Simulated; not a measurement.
**CdS with a Cd vacancy: do the settings matter for the field gradients?**

This input was run with an electronic-structure code:

```yaml
crystal:
  lattice:
    - [0.0, 8.7495, 8.7495]
    - [8.7495, 0.0, 8.7495]
    - [8.7495, 8.7495, 0.0]
  atoms:
    - { symbol: Cd, position: [0.0, 0.0, 0.3333333333] }
    - { symbol: Cd, position: [0.0, 0.0, 0.6666666667] }
    - { symbol: Cd, position: [0.0, 0.3333333333, 0.0] }
    - { symbol: Cd, position: [0.0, 0.3333333333, 0.3333333333] }
    - { symbol: Cd, position: [0.0, 0.3333333333, 0.6666666667] }
    - { symbol: Cd, position: [0.0, 0.6666666667, 0.0] }
    - { symbol: Cd, position: [0.0, 0.6666666667, 0.3333333333] }
    - { symbol: Cd, position: [0.0, 0.6666666667, 0.6666666667] }
    - { symbol: Cd, position: [0.3333333333, 0.0, 0.0] }
    - { symbol: Cd, position: [0.3333333333, 0.0, 0.3333333333] }
    - { symbol: Cd, position: [0.3333333333, 0.0, 0.6666666667] }
    - { symbol: Cd, position: [0.3333333333, 0.3333333333, 0.0] }
    - { symbol: Cd, position: [0.3333333333, 0.3333333333, 0.3333333333] }
    - { symbol: Cd, position: [0.3333333333, 0.3333333333, 0.6666666667] }
    - { symbol: Cd, position: [0.3333333333, 0.6666666667, 0.0] }
    - { symbol: Cd, position: [0.3333333333, 0.6666666667, 0.3333333333] }
    - { symbol: Cd, position: [0.3333333333, 0.6666666667, 0.6666666667] }
    - { symbol: Cd, position: [0.6666666667, 0.0, 0.0] }
    - { symbol: Cd, position: [0.6666666667, 0.0, 0.3333333333] }
    - { symbol: Cd, position: [0.6666666667, 0.0, 0.6666666667] }
    - { symbol: Cd, position: [0.6666666667, 0.3333333333, 0.0] }
    - { symbol: Cd, position: [0.6666666667, 0.3333333333, 0.3333333333] }
    - { symbol: Cd, position: [0.6666666667, 0.3333333333, 0.6666666667] }
    - { symbol: Cd, position: [0.6666666667, 0.6666666667, 0.0] }
    - { symbol: Cd, position: [0.6666666667, 0.6666666667, 0.3333333333] }
    - { symbol: Cd, position: [0.6666666667, 0.6666666667, 0.6666666667] }
    - { symbol: S, position: [0.0833333333, 0.0833333333, 0.0833333333] }
    - { symbol: S, position: [0.0833333333, 0.0833333333, 0.4166666667] }
    - { symbol: S, position: [0.0833333333, 0.0833333333, 0.75] }
    - { symbol: S, position: [0.0833333333, 0.4166666667, 0.0833333333] }
    - { symbol: S, position: [0.0833333333, 0.4166666667, 0.4166666667] }
    - { symbol: S, position: [0.0833333333, 0.4166666667, 0.75] }
    - { symbol: S, position: [0.0833333333, 0.75, 0.0833333333] }
    - { symbol: S, position: [0.0833333333, 0.75, 0.4166666667] }
    - { symbol: S, position: [0.0833333333, 0.75, 0.75] }
    - { symbol: S, position: [0.4166666667, 0.0833333333, 0.0833333333] }
    - { symbol: S, position: [0.4166666667, 0.0833333333, 0.4166666667] }
    - { symbol: S, position: [0.4166666667, 0.0833333333, 0.75] }
    - { symbol: S, position: [0.4166666667, 0.4166666667, 0.0833333333] }
    - { symbol: S, position: [0.4166666667, 0.4166666667, 0.4166666667] }
    - { symbol: S, position: [0.4166666667, 0.4166666667, 0.75] }
    - { symbol: S, position: [0.4166666667, 0.75, 0.0833333333] }
    - { symbol: S, position: [0.4166666667, 0.75, 0.4166666667] }
    - { symbol: S, position: [0.4166666667, 0.75, 0.75] }
    - { symbol: S, position: [0.75, 0.0833333333, 0.0833333333] }
    - { symbol: S, position: [0.75, 0.0833333333, 0.4166666667] }
    - { symbol: S, position: [0.75, 0.0833333333, 0.75] }
    - { symbol: S, position: [0.75, 0.4166666667, 0.0833333333] }
    - { symbol: S, position: [0.75, 0.4166666667, 0.4166666667] }
    - { symbol: S, position: [0.75, 0.4166666667, 0.75] }
    - { symbol: S, position: [0.75, 0.75, 0.0833333333] }
    - { symbol: S, position: [0.75, 0.75, 0.4166666667] }
    - { symbol: S, position: [0.75, 0.75, 0.75] }
total_charge: -3
kpoints:
  mp_grid: { grid: [2, 2, 2] }
scf:
  occupations: { method: fermi_dirac, width: 0.01 }
hamiltonian:
  xc: pbe
  pseudopotentials: { kind: paw }
output:
  forces: true
  stress: true
  populations: true
  efg: { quadrupole_moments_barn: { S: -0.0694 }, contact_densities: true }
```

It converged. Of its output the block on the nuclei alone is shown, without the SCF iterations, energies, forces and stress (one atom of each set):

```
--- PAW observables at the nuclei: V_zz in 10²¹ V/m², potentials from the cell's mean, atoms counted from 1 ---
  atom   1  Cd V_zz =    -3.237596   η = 0.3997   by run symmetry: allowed
            electrostatic potential = -7703.969111 V   contact ρ = 1035906.896329 e/Å³
  atom   4  Cd V_zz =    +0.681374   η = 0.0000   by run symmetry: allowed
            electrostatic potential = -7703.687035 V   contact ρ = 1035907.393261 e/Å³
  atom   8  Cd V_zz =    +0.563327   η = 0.0000   by run symmetry: allowed
            electrostatic potential = -7703.669320 V   contact ρ = 1035907.229399 e/Å³
  atom  14  Cd V_zz =    -0.507457   η = 0.7195   by run symmetry: allowed
            electrostatic potential = -7703.626475 V   contact ρ = 1035908.525615 e/Å³
  atom  27  S  V_zz =    -9.165457   η = 0.0000   by run symmetry: allowed   C_q = +15.3804 MHz
            electrostatic potential = -1634.333641 V   contact ρ = 19768.034488 e/Å³
  atom  28  S  V_zz =    -1.684634   η = 0.1506   by run symmetry: allowed   C_q = +2.8270 MHz
            electrostatic potential = -1633.393400 V   contact ρ = 19767.036323 e/Å³
  atom  32  S  V_zz =    +0.834653   η = 0.0310   by run symmetry: allowed   C_q = -1.4006 MHz
            electrostatic potential = -1633.312684 V   contact ρ = 19767.020599 e/Å³
  atom  40  S  V_zz =    -0.155971   η = 0.0000   by run symmetry: allowed   C_q = +0.2617 MHz
            electrostatic potential = -1633.179574 V   contact ρ = 19767.588527 e/Å³
  atom  53  S  V_zz =    -0.000000   η = 0.0000   by run symmetry: forbidden   C_q = +0.0000 MHz
            electrostatic potential = -1633.184212 V   contact ρ = 19767.174649 e/Å³
```

Task: Can these gradients be trusted, and how do they compare with a run on standard settings?

Result: Only as results of these settings. Against the standard input the change is `total_charge`: -2 → -3. A site carries the number of its first atom; V_zz in 10²¹ V/m².

```tsv
site	atom	V_zz standard	η standard	V_zz here	η here
Cd1	1	-3.21	0.43	-3.24	0.40
Cd4	4	0.83	0.00	0.68	0.00
Cd8	8	0.66	0.00	0.56	0.00
Cd14	14	-0.55	0.71	-0.51	0.72
S27	27	-9.14	0.00	-9.17	0.00
S28	28	-1.92	0.28	-1.68	0.15
S32	32	1.01	0.10	0.83	0.03
S40	40	-0.082	0.00	-0.16	0.00
```

The largest change of V_zz is on S28, from -1.92 to -1.68. In per cent, |V_zz| changes by +1 on Cd, 0 on S (all sites that start above 2). Sites without a gradient aren't listed. The changed cell holds a charge of -3 on a uniform background, so it isn't the same centre. It has an odd number of electrons and no spin polarisation, so the extra carrier is shared by both spins and spread out, where a real one carries spin and can localise. The gap no longer holds the Fermi energy in the changed run, so its gradients also hang on the k-mesh and the smearing. SCF iterations: 10 and 11.

On the reference run: The defect repeats with the cell of 53 atoms, so it feels its images: sites between two images don't show the values beside a lone defect, and zeros or small values of η there can come from the images' arrangement. A uniform background compensates the cell's charge. Without spin–orbit coupling (the program notes it for Cd) the gradients can shift by some per cent, and by up to a factor of two, as the program warns. With a gap of 0.7 eV on this mesh, small gradients can still move by 0.1 × 10²¹ V/m² or more as the k-mesh gets denser. The neighbours have not yet relaxed around the defect (largest force 0.71 eV/Å), so a real crystal will differ.

Of two timed runs behind this (inputs of 53 atoms), the shorter took 37 s of wall time and the longer 38 s, on 4 threads of Intel Xeon Platinum 8488C (Sapphire Rapids). Launch command: `dft run input.yaml --threads 4 --pin off --max-ram 8192MiB --backend cpu --events-out ev --progress --plain --runs-dir out`. The hosts were shared, so the times are rough. The program was a development build.
